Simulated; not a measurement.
hypothetical WGe₂ (fluorite type, space group Fm-3m)

```
WGe2
1.0
    0.00000     6.12632     6.12632
    3.06316     0.00000     3.06316
    3.06316     3.06316     0.00000
W Ge
2 4
Direct
  0.00000   0.00000   0.00000
  0.50000   0.00000   0.00000
  0.12500   0.25000   0.25000
  0.62500   0.25000   0.25000
  0.37500   0.75000   0.75000
  0.87500   0.75000   0.75000
```

In each cell atom 6 (Ge, nearest neighbour W at 2.653 Å; its periodic images, 4.3 Å or more away, move with it) moves by s·(-0.577, -0.577, 0.577) (towards the nearest neighbour), the rest being held.

All values below come from PBE (plane waves to 420 eV, PAW, scalar-relativistic). k mesh 11×11×11 (Γ-centred), Fermi-Dirac smearing 0.05 eV. Energies are smeared free energies. Left out: 2 of 11 points, with atoms too close for the PAW data. With partly filled bands, energies and forces of such displacements shift with the k mesh and the smearing. Spin-orbit coupling is left out, though W is heavy. WGe2 is run without spin polarisation. WGe2 was placed on the fluorite prototype; in this space group it isn't among the measured cells at hand, so it is a hypothetical phase, unless it forms under other conditions. WGe2 was relaxed with its symmetry unable to fall. ΔE is measured from the undisplaced structure. The last digit holds for this mesh only.

```
s (Å)   ΔE (meV/cell)
------  -------------
-0.800       withheld
-0.640          379.0
-0.480          253.0
-0.320          136.9
-0.160           43.3
0.000             0.0
0.160            73.8
0.320           390.1
0.480          1153.8
```

Question: Fit a polynomial form (powers 2, 3, 4) to the given rows and predict ΔE at s = -0.800.

Answer: Least squares on the 8 given rows: ΔE = (2348)·s² + (4087)·s³ + (2931)·s⁴, in meV/cell with s in Å; root-mean-square residual 6.72 meV/cell. At -0.800 the fit gives 610.7 meV/cell; the calculation gives 509.5 meV/cell, so the extrapolation is off by 101.2 (+19.9 %). The quadratic term alone would give 1502.7 meV/cell.

(A displaced cell: forces are minus the slopes of the energy, force constants its curvatures, and phonons follow from these.)
